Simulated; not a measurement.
Input:

Input:
```yaml
crystal:
  lattice:
    - [-1.9614924492, 1.9614924492, 5.0421022802]
    - [1.9614924492, -1.9614924492, 5.0421022802]
    - [1.9614924492, 1.9614924492, -5.0421022802]
  atoms:
    - { symbol: Y, position: [0.0, 0.0, 0.0] }
    - { symbol: Co, position: [0.75, 0.25, 0.5] }
    - { symbol: Co, position: [0.25, 0.75, 0.5] }
    - { symbol: Ge, position: [0.6284490176, 0.6284490176, 0.0] }
    - { symbol: Ge, position: [0.3715509824, 0.3715509824, 0.0] }
kpoints:
  mp_grid: { grid: [15, 15, 15] }
hamiltonian:
  xc: r2scan
  pseudopotentials: { kind: paw }
scf:
  occupations: { method: gaussian, width: 0.05 }
relax:
  f_tol: 0.01
  max_steps: 60
  cell: { stress_tol: 0.015 }
output: { eigenvalues: true }
```

Output (shortened):

```
basis.fft_grid_basis auto: the FFT boxes are laid along the combinations [[1, 0, 1], [0, 1, 1], [0, 0, 1]] of the cell's own vectors, 3.923, 3.923 and 5.755 Å …
Pseudopotential: Y, paw, valence charge 11
Pseudopotential: Co, paw, valence charge 17
Pseudopotential: Ge, paw, valence charge 14
Functional definition: r2SCAN
Crystal: 5 atoms, lattice volume = 77.597 Å³
Basis set: ecut = 500 eV, 2003 PW (Γ), FFT grids on a1+a3, a2+a3, a3, exchange–correlation on 120×120×180 points (64 copies of the dense FFT grid, shifted against one another)
Bands: 44, of which v1, the nominal top of the filled ones, is band 37 counted from 1 (36 counted from 0)
Symmetry: 16 space group operations
Space group: I4/mmm (ITA 139), of the structure as read, at distance tolerance 4.3e-5 Å
k-points: 288 of 3375
SCF iter   1: F=—  HF=-22731.281106 eV  |F-HF|=—  |Δ(HF+E_count)|=         —  Δρ=2.02e-2  dr2=2.79e-1  dr2_τ=9.03e-2  ethr=1.77e-3  ⟨swp⟩=6.1  Hψ=44114  notcnv=0  defer=34
preconditioner: auto → Kerker (q_TF=auto, 2.701 Å⁻¹)
SCF iter   2: F=—  HF=-22731.412223 eV  |F-HF|=—  |Δ(HF+E_count)|=   1.31e-1  Δρ=1.63e-2  dr2=1.25e-1  dr2_τ=1.83e-3  ethr=3.82e-4  ⟨swp⟩=2.1  Hψ=20450  notcnv=0  defer=559
SCF iter   3: F=—  HF=-22731.403059 eV  |F-HF|=—  |Δ(HF+E_count)|=   9.16e-3  Δρ=1.02e-2  dr2=8.53e-2  dr2_τ=3.27e-4  ethr=1.71e-4  ⟨swp⟩=2.1  Hψ=16959  notcnv=0  defer=559
SCF iter   4: F=—  HF=-22731.396530 eV  |F-HF|=—  |Δ(HF+E_count)|=   6.53e-3  Δρ=2.87e-3  dr2=1.00e-2  dr2_τ=4.40e-4  ethr=1.17e-4  ⟨swp⟩=2.0  Hψ=13737  notcnv=0  defer=559
SCF iter   5: F=—  HF=-22731.396157 eV  |F-HF|=—  |Δ(HF+E_count)|=   3.73e-4  Δρ=2.09e-3  dr2=2.87e-3  dr2_τ=3.93e-5  ethr=1.37e-5  ⟨swp⟩=2.4  Hψ=17074  notcnv=0  defer=553
SCF iter   6: F=—  HF=-22731.396109 eV  |F-HF|=—  |Δ(HF+E_count)|=   4.79e-5  Δρ=5.65e-4  dr2=4.24e-4  dr2_τ=6.68e-6  ethr=3.93e-6  ⟨swp⟩=2.1  Hψ=15693  notcnv=0  defer=544
SCF iter   7: F=—  HF=-22731.396116 eV  |F-HF|=—  |Δ(HF+E_count)|=   6.67e-6  Δρ=6.78e-4  dr2=3.22e-4  dr2_τ=3.89e-6  ethr=5.80e-7  ⟨swp⟩=1.9  Hψ=15202  notcnv=0  defer=544
SCF iter   8: F=—  HF=-22731.396105 eV  |F-HF|=—  |Δ(HF+E_count)|=   1.05e-5  Δρ=1.06e-4  dr2=6.61e-6  dr2_τ=9.66e-8  ethr=4.41e-7  ⟨swp⟩=2.0  Hψ=13991  notcnv=0  defer=544
SCF iter  10: F=-22731.396109 eV  HF=-22731.396109 eV  |F-HF|=6.02e-9  |Δ(HF+E_count)|=   1.88e-7  Δρ=5.26e-6  dr2=3.73e-8  dr2_τ=1.06e-9  ethr=1.37e-10  ⟨swp⟩=8.3  Hψ=57093  notcnv=0
SCF 1 converged in 10 iterations: F = -22731.396109 eV  dr2 = 3.73e-8
relax step   1: F+E_penalty+E_count = -22731.39610941 eV  Δ(F+E_penalty+E_count) = +0.000e0 eV  max|allowed force component| = 6.226e-3 eV/Å  Δτ_max = 0.0000 Å  P = -0.009 GPa  Ω = 77.597 Å³  (10 SCF iters, dr2 threshold 1.00e-7 eV, accepted)
Crystal: 5 atoms, lattice volume = 77.582 Å³
iter 1 solved again at ethr=1.01e-8 eV; its pass at ethr=3.10e-3 eV (dr2=7.40e-6 eV) is discarded
SCF iter   1: F=—  HF=-22731.396118 eV  |F-HF|=—  |Δ(HF+E_count)|=         —  Δρ=1.03e-4  dr2=7.84e-6  dr2_τ=7.56e-6  ethr=1.01e-8  ⟨swp⟩=2.0  Hψ=52287  notcnv=0
preconditioner: auto → Kerker (q_TF=auto, 2.701 Å⁻¹)
SCF iter   2: F=—  HF=-22731.396124 eV  |F-HF|=—  |Δ(HF+E_count)|=   6.42e-6  Δρ=1.50e-4  dr2=1.07e-5  dr2_τ=9.22e-8  ethr=1.01e-8  ⟨swp⟩=2.0  Hψ=22474  notcnv=0
SCF iter   3: F=—  HF=-22731.396124 eV  |F-HF|=—  |Δ(HF+E_count)|=   1.30e-7  Δρ=2.58e-5  dr2=5.51e-7  dr2_τ=1.08e-8  ethr=1.01e-8  ⟨swp⟩=2.0  Hψ=15361  notcnv=0
SCF iter   4: F=—  HF=-22731.396122 eV  |F-HF|=—  |Δ(HF+E_count)|=   1.93e-6  Δρ=7.54e-6  dr2=7.58e-8  dr2_τ=2.75e-9  ethr=7.54e-10  ⟨swp⟩=1.5  Hψ=13367  notcnv=0
SCF iter   5: F=—  HF=-22731.396122 eV  |F-HF|=—  |Δ(HF+E_count)|=   2.87e-9  Δρ=7.48e-6  dr2=3.30e-8  dr2_τ=6.14e-10  ethr=1.04e-10  ⟨swp⟩=2.2  Hψ=17173  notcnv=0
SCF iter   6: F=—  HF=-22731.396122 eV  |F-HF|=—  |Δ(HF+E_count)|=   1.16e-9  Δρ=3.01e-6  dr2=6.32e-9  dr2_τ=6.90e-11  ethr=4.51e-11  ⟨swp⟩=2.0  Hψ=15749  notcnv=0
SCF iter   7: F=—  HF=-22731.396122 eV  |F-HF|=—  |Δ(HF+E_count)|=  8.37e-10  Δρ=3.77e-6  dr2=8.96e-9  dr2_τ=1.35e-10  ethr=8.66e-12  ⟨swp⟩=1.0  Hψ=12672  notcnv=0
SCF iter   8: F=-22731.396122 eV  HF=-22731.396122 eV  |F-HF|=3.64e-11  |Δ(HF+E_count)|=  5.46e-10  Δρ=3.53e-7  dr2=8.64e-11  dr2_τ=1.34e-12  ethr=1.18e-12  ⟨swp⟩=3.2  Hψ=43431  notcnv=0
SCF 2 converged in 8 iterations: F = -22731.396122 eV  dr2 = 8.64e-11
relax step   2: F+E_penalty+E_count = -22731.39612216 eV  Δ(F+E_penalty+E_count) = -1.275e-5 eV  max|allowed force component| = 7.520e-4 eV/Å  Δτ_max = 0.0004 Å  P = +0.011 GPa  Ω = 77.582 Å³  energy of the carried Pulay correction = +8.749e-6 eV  (8 SCF …
Crystal: 5 atoms, lattice volume = 77.582 Å³
iter 1 solved again at ethr=4.02e-8 eV; its pass at ethr=3.10e-3 eV (dr2=2.94e-5 eV) is discarded
SCF iter   1: F=—  HF=-22731.396114 eV  |F-HF|=—  |Δ(HF+E_count)|=         —  Δρ=9.17e-7  dr2=2.90e-10  dr2_τ=2.72e-10  ethr=4.02e-8  ⟨swp⟩=4.0  Hψ=80643  notcnv=0
preconditioner: auto → Kerker (q_TF=auto, 2.701 Å⁻¹)
SCF iter   2: F=—  HF=-22731.396112 eV  |F-HF|=—  |Δ(HF+E_count)|=   1.56e-6  Δρ=2.27e-6  dr2=2.78e-9  dr2_τ=3.77e-11  ethr=1.00e-12  ⟨swp⟩=3.5  Hψ=33108  notcnv=0
SCF iter   3: F=—  HF=-22731.396112 eV  |F-HF|=—  |Δ(HF+E_count)|=  1.89e-10  Δρ=4.36e-7  dr2=5.42e-11  dr2_τ=2.12e-11  ethr=1.00e-12  ⟨swp⟩=2.0  Hψ=15799  notcnv=0
SCF iter   4: F=—  HF=-22731.396112 eV  |F-HF|=—  |Δ(HF+E_count)|=  5.09e-11  Δρ=2.96e-7  dr2=4.71e-11  dr2_τ=2.35e-12  ethr=1.00e-12  ⟨swp⟩=1.0  Hψ=12672  notcnv=0
SCF iter   5: F=—  HF=-22731.396112 eV  |F-HF|=—  |Δ(HF+E_count)|=  1.09e-11  Δρ=1.76e-7  dr2=1.89e-11  dr2_τ=3.77e-13  ethr=1.00e-12  ⟨swp⟩=1.0  Hψ=12672  notcnv=0
SCF iter   6: F=—  HF=-22731.396112 eV  |F-HF|=—  |Δ(HF+E_count)|=  3.64e-12  Δρ=9.41e-8  dr2=5.50e-12  dr2_τ=5.23e-14  ethr=1.00e-12  ⟨swp⟩=1.0  Hψ=12672  notcnv=0
SCF iter   7: F=-22731.396112 eV  HF=-22731.396112 eV  |F-HF|=3.64e-12  |Δ(HF+E_count)|=  3.64e-12  Δρ=6.68e-8  dr2=3.15e-12  dr2_τ=9.73e-14  ethr=1.00e-12  ⟨swp⟩=4.4  Hψ=43777  notcnv=0
SCF 3 converged in 7 iterations: F = -22731.396112 eV  dr2 = 3.15e-12
relax step   3: F+E_penalty+E_count = -22731.39611203 eV  Δ(F+E_penalty+E_count) = +1.012e-5 eV  max|allowed force component| = 7.502e-4 eV/Å  Δτ_max = 0.0000 Å  P = +0.011 GPa  Ω = 77.582 Å³  stress off target by 1.18e-2 GPa  SCF on the basis re-selected at …
basis re-selected at this cell: Δ(F+E_penalty+E_count) = +1.012e-5 eV, ΔP =  0.000 GPa vs the last step
the relaxation is at rest under the 16 symmetry operations that the run kept from its start: a minimum is not shown …
SCF converged after 7 iterations
Stability not checked: this state was not tested for a lower state beside it, because too few of the mixer's solves of this state at the end of the SCF gave a …
Free energy (F): -22731.396112 eV
Harris-Foulkes:  -22731.396112 eV  (|F-HF|=3.64e-12)
Internal energy: -22731.393560 eV  (E = F + TS)
E sigma→0 (E₀):  -22731.394836 eV
Entropy (-TS):   -0.002552 eV (-0.510 meV/atom)
Fermi energy:    14.800776 eV
--- Per-component energies (eV) ---
  E_band       = -863.368442
  E_kinetic    = 1445.716717
  E_local      = -12365.356203  (includes V_loc(G=0)·N_el)
  E_nonlocal   = 1809.560316
  E_hartree    = 5373.994632
  E_xc         = -625.795978
  E_vxc        = -824.303945  (∫ρ·V_xc dr)
  E_paw        = -9963.176513  (= ΣΔE_a)
  E_vpaw       = -1726.674607  (= ΣTr[D̂ρ^β])
  E_aug_tail   = 0.000106  (compensation charges beyond the density's cutoff)
  E_vtau       = 49.699722  (kinetic-family band-sum trace: ∫τ·v_τ [+ j·A + Jᵃ·Aᵃ] dr)
  E_ewald      = -8403.420740
  E_core_change = -2.915897  (= ΣΔE_core)
  E_smearing   = -0.002552  (= −TS)
  E_closure    = 0.000000  (closes the sum)
  Σ components = -22731.396112   (vs F -22731.396112, Δ=0.00e0)
  [band-id]    e_kinetic+e_local+e_nonlocal+2·e_hartree+e_vxc+e_vpaw+e_augmentation_tail+e_vtau = -863.368629   (vs E_band -863.368442, Δ=-1.87e-4)
--- Forces (eV/Å), atoms counted from 1 ---
  atom   1  Y      0.00000000     0.00000000     0.00000000
  atom   2  Co     0.00000000     0.00000000     0.00000000
  atom   3  Co     0.00000000     0.00000000     0.00000000
  atom   4  Ge     0.00000000     0.00000000    -0.00075016
  atom   5  Ge     0.00000000     0.00000000     0.00075016
  max |Σ_I F_I| component: 3.12e-17 eV/Å
--- Stress (GPa, compression-positive) ---
        0.011797       0.000000       0.000000
        0.000000       0.011797       0.000000
        0.000000       0.000000       0.010214
  P = ⅓ Tr σ = 0.0113 GPa (0.113 kbar)
--- Band table (eV; the first three rows and the last of 288) ---
  k-point 0: bands = ["-83.5036", "-83.4946", "-45.4483", "-45.4483", "-45.3947", "-45.3947", "-45.2416", "-45.2300", "-29.3357", "-10.1910", "-10.1445", "-10.1445", "-10.0774", "-10.0774", "-10.0718", "-10.0685", "-10.0557", "-10.0413", "-10.0374", …
  k-point 1: bands = ["-83.5034", "-83.4948", "-45.4485", "-45.4457", "-45.3973", "-45.3944", "-45.2413", "-45.2302", "-29.3349", "-10.1910", "-10.1451", "-10.1438", "-10.0777", "-10.0773", "-10.0714", "-10.0678", "-10.0572", "-10.0404", "-10.0375", …
  k-point 2: bands = ["-83.5028", "-83.4953", "-45.4493", "-45.4386", "-45.4046", "-45.3938", "-45.2406", "-45.2309", "-29.3329", "-10.1909", "-10.1466", "-10.1423", "-10.0788", "-10.0770", "-10.0705", "-10.0660", "-10.0611", "-10.0412", "-10.0354", …
  k-point 287: bands = ["-83.5035", "-83.4947", "-45.4477", "-45.4477", "-45.3953", "-45.3952", "-45.2414", "-45.2301", "-29.3350", "-10.1952", "-10.1515", "-10.1513", "-10.0780", "-10.0696", "-10.0694", "-10.0619", "-10.0475", "-10.0466", "-10.0313", …
--- Relaxed structure (2 steps of the walk, 2 accepted, 1 SCFs on fresh bases) ---
  F+E_penalty+E_count = -22731.39611203 eV   max|allowed force component| = 7.502e-4 eV/Å   (the final SCF, on the basis selected at the relaxed cell)
  cell:  # Å, volume = 77.5820 Å³
    - [-1.9611878068669832, 1.9611878068669832, 5.042693294116825]
    - [1.9611878068669832, -1.9611878068669832, 5.042693294116825]
    - [1.9611878068669832, 1.9611878068669832, -5.042693294116825]
  atoms:
    - { symbol: Y, position: [0.0, 0.0, 0.0] }
    - { symbol: Co, position: [0.75, 0.24999999999999997, 0.4999999999999999] }
    - { symbol: Co, position: [0.24999999999999997, 0.75, 0.4999999999999999] }
    - { symbol: Ge, position: [0.6284075833677994, 0.6284075833677994, 0.0] }
    - { symbol: Ge, position: [0.37159241663220066, 0.37159241663220066, 0.0] }
```

Cost: around 3 core-minutes (rough) on shared cores.

The first step of the workflow began from a Materials Project structure, measured or hypothetical; the Crystallography Open Database copy checked does not list it. Whether it is the stable phase at ambient conditions was not checked. Symmetry was held in the r²SCAN relaxation; whether a distortion lowers the energy is not shown. No spin polarisation was allowed. Spin–orbit coupling is left out wherever it is not named.

Potentials: the later of the program's two PAW sets.

The program is a plane-wave DFT code.
